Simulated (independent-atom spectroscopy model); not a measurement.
## X-ray reflectivity of AlN / Cr / Si

Calculated: specular X-ray reflectivity by Parratt recursion with Névot-Croce roughness and Henke factors; no beam divergence or background; θ is the grazing angle of incidence, not 2θ. Photon energy 6930.3 eV; layers from the top.

| layer | density (g/cm³) | thickness (nm) | roughness of its top (nm) |
| --- | --- | --- | --- |
| AlN | 3.07 | 49.5 | 0.63 |
| Cr | 6.46 | 40.3 | 0.22 |
| Si | 2.33 | substrate | 0.96 |

(θ (°), log₁₀ R): (0.060, 0.00), (0.070, 0.00), (0.080, 0.00), (0.090, 0.00), (0.100, -0.01), (0.110, -0.01), (0.120, -0.01), (0.130, -0.01), (0.140, -0.01), (0.150, -0.01), (0.160, -0.01), (0.170, -0.01), (0.180, -0.01), (0.190, -0.01), (0.200, -0.01), (0.210, -0.02), (0.220, -0.02), (0.230, -0.02), (0.240, -0.02), (0.250, -0.02), (0.260, -0.03), (0.270, -0.03), (0.280, -0.05), (0.290, -0.07), (0.300, -0.22), (0.310, -0.91), (0.320, -0.19), (0.330, -0.23), (0.340, -0.57), (0.350, -0.72), (0.360, -0.36), (0.370, -0.30), (0.380, -0.39), (0.390, -0.67), (0.400, -1.09), (0.410, -0.96), (0.420, -0.78), (0.430, -0.75), (0.440, -0.83), (0.450, -1.09), (0.460, -1.65), (0.470, -2.62), (0.480, -2.14), (0.490, -1.59), (0.500, -1.30), (0.510, -1.22), (0.520, -1.32), (0.530, -1.64), (0.540, -2.23), (0.550, -3.30), (0.560, -3.65), (0.570, -2.44), (0.580, -1.89), (0.590, -1.63), (0.600, -1.59), (0.610, -1.73), (0.620, -2.10), (0.630, -2.80), (0.640, -4.09), (0.650, -3.56)

The reflectivity stays below one half from 0.38° on. Away from its ends the grid shows 6 minima deeper than 0.02 in log₁₀ R, and log₁₀ R is -3.6 at 0.65°.
